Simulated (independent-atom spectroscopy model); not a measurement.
**X-ray reflectivity of SnO₂ / Sc / Cr / GaAs**

Calculated: specular X-ray reflectivity by Parratt recursion with Névot-Croce roughness and Henke factors; no beam divergence or background; θ is the grazing angle of incidence, not 2θ. Photon energy 10000 eV; layers from the top.

| layer | density (g/cm³) | thickness (nm) | roughness of its top (nm) |
| --- | --- | --- | --- |
| SnO₂ | 6.41 | 2.84 | 0.73 |
| Sc | 2.78 | 22.4 | 0.2 |
| Cr | 7.15 | 6.4 | 0.42 |
| GaAs | 5.32 | substrate | 0.38 |

(θ (°), log₁₀ R): (0.070, -0.02), (0.090, -0.02), (0.110, -0.03), (0.130, -0.04), (0.150, -0.05), (0.170, -0.07), (0.190, -0.12), (0.210, -0.46), (0.230, -0.37), (0.250, -0.25), (0.270, -0.52), (0.290, -1.59), (0.310, -0.93), (0.330, -0.65), (0.350, -0.71), (0.370, -1.06), (0.390, -2.19), (0.410, -1.80), (0.430, -1.26), (0.450, -1.18), (0.470, -1.35), (0.490, -1.82), (0.510, -2.78), (0.530, -2.32), (0.550, -1.93), (0.570, -1.87), (0.590, -1.97), (0.610, -2.16), (0.630, -2.35), (0.650, -2.53), (0.670, -2.74), (0.690, -2.80), (0.710, -2.59), (0.730, -2.40), (0.750, -2.36), (0.770, -2.50), (0.790, -2.91), (0.810, -4.05), (0.830, -3.39), (0.850, -2.81), (0.870, -2.64), (0.890, -2.70), (0.910, -2.97), (0.930, -3.61), (0.950, -5.18), (0.970, -3.60), (0.990, -3.25), (1.010, -3.21), (1.030, -3.36), (1.050, -3.72)

The reflectivity stays below one half from 0.27° on. Away from its ends the grid shows 7 minima deeper than 0.02 in log₁₀ R, and log₁₀ R is -3.7 at 1.05°.
